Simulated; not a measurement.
Is this SbRu2 stable against decomposition?

Level of theory: DFT PBE, scalar-relativistic, plane waves, PAW. All cells share a 420 eV cutoff and Γ-centred k meshes spaced at most about 0.3 Å⁻¹ (about 0.25 or finer for metals, 2π included). No spin polarisation.

Formation energies are uncorrected and refer to the elements' standard structures at the same level.

All energies are static (0 K, no zero-point motion). These runs have no spin–orbit coupling, which can matter for Sb.

The competitors are the elements and 2 reference phases of this chemical system (from databases or known types: Sb2Ru, SbRu), relaxed at the same level; other known phases may be missing.

The candidate was reached from: LaRu2 type (Fd-3m).

```
Sb Ru
1.0
     0.00000    3.72141    3.72141
     3.72141    0.00000    3.72141
     3.72141    3.72141    0.00000
Sb Ru
2 4
Direct
  0.50000 0.50000 0.50000
  0.75000 0.75000 0.75000
  0.12500 0.12500 0.12500
  0.62500 0.12500 0.12500
  0.12500 0.12500 0.62500
  0.12500 0.62500 0.12500
```

Problem. Is it stable, and against what?

Solution. Not stable. Its formation energy is 0.536 eV/atom. The lowest competing mixture at this composition is this:

```json
{"phase": "Ru", "space group": "-", "source": "element", "share of atoms": "0.5000", "ΔE_f (eV/atom)": "0.000"}
{"phase": "Sb2Ru", "space group": "Pnnm (No. 58)", "source": "Materials Project", "share of atoms": "0.5000", "ΔE_f (eV/atom)": "-0.224"}
```

The mixture lies at -0.112 eV/atom, and the candidate lies 0.65 eV/atom above it. The candidate matches no cell in the subsets of the Crystallography Open Database and the Materials Project at hand. The margin is far too high for a likely synthesis. It has the cubic Laves (C15) type.
